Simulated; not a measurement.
## Formation energy of RaTe (CsCl-type structure)

Computed with an electronic-structure code (plane waves, PAW, 600 eV cutoff): PBE, scalar-relativistic, no spin polarisation, 6×6×6 k-mesh, Gaussian smearing of 0.05 eV; PAW files: the program's generated set soft_2.

This is a trial structure: the heavier alkaline earths' oxides and chalcogenides take the rock-salt structure.

Symmetry: Pm-3m, No. 221, cubic system. The conventional cell has a = 4.345 Å, b = 4.345 Å, c = 4.345 Å, α = 90.00°, β = 90.00°, γ = 90.00°. Around Ra (site symmetry m-3m) lie 8 Te at 3.76 Å. Around Te (site symmetry m-3m) lie 8 Ra at 3.76 Å. (Neighbours are counted to 15 % beyond the shortest distance.)

The elements were computed in their standard states with the same datasets, cutoff and functional (metals past bismuth relaxed, though not below 94.5 % of their measured volumes, the rest of the way estimated from pressure and bulk modulus). Total energies depend on the potentials used, so only differences within one code and one set of settings carry meaning.

Energy of the relaxed cell (2 atoms, smearing extrapolated to zero): -22341.254 eV. Elements, in eV/atom: Ra -15358.192, Te -6979.959.

What is the formation energy?

[-22341.254 − (1 × -15358.192 + 1 × -6979.959)] / 2 = -1.55 eV/atom, or -150 kJ per mole of atoms.

The value is for 0 K, without zero-point energy. A negative value shows stability against the elements alone, not against other compounds or structures.

Bader charges against formal ones: Ra +1.35 (+2), Te −1.35 (−2). The cations give up 68 % of the formal charge; Bader charges stay under formal ones because the anions' density reaches into the cations' basins.

Formal charges Ra²⁺, Te²⁻ balance and leave closed shells on every ion, so a band insulator is expected, and the gap is 1.15 eV.

Semilocal functionals underestimate band gaps, commonly by a third or more. Spin–orbit coupling, which matters for such heavy elements, is left out.

Cost: 8 of the runs behind this (PBE single point; inputs of 2 atoms) needed 1.9 to 11 s of wall time each (median 2 s), on 2 threads of Arm Neoverse V2. Launch command: `dft run input.yaml --threads 2 --pin off --max-ram 3072MiB --backend cpu --events-out ev --progress --plain --runs-dir out`. The hosts were shared with other jobs. The program was a development build.
